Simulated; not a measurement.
BeS in space group P6_422 (No. 181; Be on 3c, S on 3d) at seven volumes, PBEsol in a plane-wave PAW code, shape and atoms relaxed at each. One row is withheld.

```
V (Å³/atom)  P (GPa)
-----------  -------
11.923             ?
12.316          7.31
12.709          3.39
13.102          0.00
13.496         -2.94
13.889         -5.48
14.282         -7.68
```

### Question
Fit the shown pressures and predict the withheld one.

### Answer
P = (3/2)B₀(x^(7/2) − x^(5/2))[1 + (3/4)(B′ − 4)(x − 1)] with x = (V₀/V)^(2/3). Least squares on the six rows gives V₀ = 13.102 Å³/atom, B₀ = 105 GPa, B′ = 3.82. At V = 11.923, x = 1.0649 and P = 11.85 GPa. The run itself gave 11.85 GPa.

The start of the workflow was typed in or built on a structure type; neither database checked (COD, Materials Project) lists it. COD files the formula under space group No. 216, so this cell is another polymorph or a model. Whether it is the stable phase at ambient conditions was not checked. Symmetry was held in the PBEsol relaxation; phonons on a q-mesh show no instability.

Potentials: the earlier of the program's two PAW sets. The files were generated under PBE; for other functionals the program regenerates the frozen cores, and for LDA and PBEsol the local potential too.
